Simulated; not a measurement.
SiRu:
```
SiRu
1.0
    4.68995     0.00000     0.00000
    0.00000     4.68995     0.00000
    0.00000     0.00000     4.68995
Si Ru
4 4
Direct
  0.16172   0.33828   0.66172
  0.33828   0.66172   0.16172
  0.66172   0.16172   0.33828
  0.83828   0.83828   0.83828
  0.86890   0.63110   0.36890
  0.63110   0.36890   0.86890
  0.36890   0.86890   0.63110
  0.13110   0.13110   0.13110
```

Relaxed with PBEsol. Special points in fractions of this cell's reciprocal vectors: Γ (0.000, 0.000, 0.000); X (0.000, 0.500, 0.000); M (0.500, 0.500, 0.000); R (0.500, 0.500, 0.500); X1 (0.500, 0.000, 0.000).

Problem. List the band energies nearest the valence-band maximum at these points for PBEsol (plane waves, PAW).

Solution. In eV from the valence-band maximum; about four levels below and three above (degenerate sets whole), none deeper than 8.9 eV; points with the same levels are listed once.

```csv
k,below,above
Γ,-0.47 -0.47 -0.47 -0.29 -0.29,1.07 1.07 1.07
X,-0.89 -0.89 -0.13 -0.13,0.31 0.31 2.32 2.32
M,-1.69 -1.69 -0.84 -0.84,1.06 1.06 1.54 1.54
R,-1.07 -1.07 -1.07 -1.07,0.70 0.70 0.70 0.70
```

Space group P2_13. The cell was relaxed with PBEsol under the symmetry of its start. The run is not spin-polarised. Spin–orbit coupling is left out wherever it is not named.

Potentials: the earlier of the program's two PAW sets. The files were generated under PBE; for other functionals the program regenerates the frozen cores, and for LDA and PBEsol the local potential too.
